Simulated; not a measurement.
### Question
Each is relaxed and computed with PBEsol in a plane-wave PAW code. Which is the only metal?
A) GaAs, P4_2/mnm (Ga on 4g, As on 4f)
B) BAs, CsCl type
C) AlBN2, chalcopyrite
D) B4C, Cm (Pearson symbol mS30)

### Answer
B, BAs, CsCl type. BAs: metal; GaAs: gap 0.48 eV; B4C: gap 2.82 eV (indirect); AlBN2: gap 2.69 eV (direct). Typed or built starts, not in the databases checked: BAs, CsCl type; GaAs, P4_2/mnm (Ga on 4g, As on 4f); AlBN2, chalcopyrite. Not the usual ambient phase: BAs, CsCl type; GaAs, P4_2/mnm (Ga on 4g, As on 4f). Standing as an ambient phase not checked: B4C, Cm (Pearson symbol mS30). Unstable at this level: BAs, CsCl type. All cells were relaxed under the symmetry of their starts (and spin orders); stability against distortions was not tested throughout. Scalar-relativistic: spin–orbit coupling is off unless named, which matters more the heavier the elements.

Potentials: the earlier of the program's two PAW sets. The files were generated under PBE; for other functionals the program regenerates the frozen cores, and for LDA and PBEsol the local potential too.
